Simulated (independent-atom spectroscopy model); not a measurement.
# X-ray reflectivity of WSe₂ / SrTiO₃

Model calculation of the specular X-ray reflectivity by Parratt recursion with Névot-Croce roughness and Henke factors; no beam divergence or background; θ is the grazing angle of incidence, not 2θ. Photon energy 8047.8 eV; layers from the top.

```csv
layer,density (g/cm³),thickness (nm),roughness of its top (nm)
WSe₂,9.2,2.02,0.33
SrTiO₃,5.12,substrate,0.67
```

(θ (°), log₁₀ R): (0.100, -0.02), (0.150, -0.02), (0.200, -0.04), (0.250, -0.06), (0.300, -0.12), (0.350, -0.71), (0.400, -1.05), (0.450, -1.29), (0.500, -1.48), (0.550, -1.64), (0.600, -1.78), (0.650, -1.91), (0.700, -2.03), (0.750, -2.14), (0.800, -2.25), (0.850, -2.36), (0.900, -2.46), (0.950, -2.56), (1.000, -2.66), (1.050, -2.76), (1.100, -2.85), (1.150, -2.95), (1.200, -3.05), (1.250, -3.15), (1.300, -3.24), (1.350, -3.34), (1.400, -3.43), (1.450, -3.53), (1.500, -3.63), (1.550, -3.72), (1.600, -3.81), (1.650, -3.90), (1.700, -3.99), (1.750, -4.08), (1.800, -4.16), (1.850, -4.24), (1.900, -4.32), (1.950, -4.39), (2.000, -4.46), (2.050, -4.53)

The reflectivity stays below one half from 0.35° on. Away from its ends the grid shows no minima deeper than 0.02 in log₁₀ R, and log₁₀ R is -4.5 at 2.05°.
